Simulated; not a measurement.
A starting guess for Al:

```yaml
crystal:
  lattice:
    - [0.00000, 2.02500, 2.02500]
    - [2.02500, 0.00000, 2.02500]
    - [2.02500, 2.02500, 0.00000]
  atoms:
    - { symbol: Al, position: [0.00000, 0.00000, 0.00000] }
```

### Question
What pressure does PBE in a plane-wave PAW code find here?

### Answer
-0.7 GPa.

### Question
Cell and atoms are relaxed under the start's symmetry. What changes?

### Answer
The volume shrinks by 1.0 % and the energy changes by 0 meV/atom; space group Fm-3m. Structure at the end of this first relaxation, on a 14×14×14 k-mesh:
```yaml
crystal:
  lattice:
    - [0.00000, 2.01854, 2.01854]
    - [2.01854, 0.00000, 2.01854]
    - [2.01854, 2.01854, 0.00000]
  atoms:
    - { symbol: Al, position: [0.00000, 0.00000, 0.00000] }
```

The PBE relaxation kept the symmetry of its start.

Potentials: the later of the program's two PAW sets.
